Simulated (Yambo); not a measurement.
```
WS2
1.0
    3.15916     0.00000     0.00000
   -1.57958     2.73591     0.00000
    0.00000     0.00000    16.10000
S W
2 1
Direct
  0.33333   0.66667   0.90207
  0.33333   0.66667   0.09793
  0.66667   0.33333   0.00000
```

Workflow: PBE (Quantum ESPRESSO, PseudoDojo norm-conserving, 74 Ry, without SOC), then G0W0 in Yambo (6×6×1 Γ-centred k mesh, bands 2 to 95 and a 6 Ry block in the screening, 95 bands in G with the Bruneval-Gonze terminator, plasmon pole fitted at 27.2 eV, slab-truncated Coulomb interaction, stochastic integration of W near q = 0).

### Question
Give the PBE and G0W0 gaps between the band edges found on this mesh, and say where the edges lie.

### Answer
Edges: K → K. PBE: 1.92 eV; G0W0: 2.83 eV. Convergence of the G0W0 settings was not tested. Without spin-orbit coupling, band edges of such heavy elements can be off by tenths of an eV.

Geometry relaxed with PBE+D3(BJ).
